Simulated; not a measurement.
YN (rock salt)

```
CELL_PARAMETERS angstrom
      0.00000     4.89571     4.89571
      2.44786     0.00000     2.44786
      2.44786     2.44786     0.00000
ATOMIC_POSITIONS crystal
  N  0.00000 0.00000 0.00000
  N  0.50000 0.00000 0.00000
  Y  0.25000 0.50000 0.50000
  Y  0.75000 0.50000 0.50000
```

Scan: atom 1 (N, nearest neighbour Y at 2.448 Å; its periodic images, 3.5 Å or more away, move with it) is displaced along Cartesian [111], direction (0.577, 0.577, 0.577) in Cartesian axes, by s. The other atoms stay.

Method: r2SCAN (plane waves to 500 eV, PAW, scalar-relativistic). k mesh 9×9×9 (Γ-centred), Fermi-Dirac smearing 0.05 eV. E stands for the smeared free energy. The PAW data are the program's earlier set. YN is run without spin polarisation. YN was relaxed with its symmetry unable to fall. The zero of ΔE is the undisplaced structure.

```tsv
s (Å)	ΔE (meV/cell)
-0.490	642
-0.392	408
-0.294	withheld
-0.196	99
-0.098	25
0.000	0
0.098	25
0.196	99
0.294	withheld
0.392	408
0.490	642
```

Task: Fit an even polynomial form (powers 2, 4) to the given rows and predict ΔE at s = 0.294.

Result: Least squares on the 9 given rows: ΔE = (2604)·s² + (297.0)·s⁴, in meV/cell with s in Å; root-mean-square residual 0.8 meV/cell. At 0.294 the fit gives 227 meV/cell; the calculation gives 227 meV/cell, the same to the digits shown. The quadratic term alone would give 225 meV/cell.

(A displaced cell: forces are minus the slopes of the energy, force constants its curvatures, and phonons follow from these.)
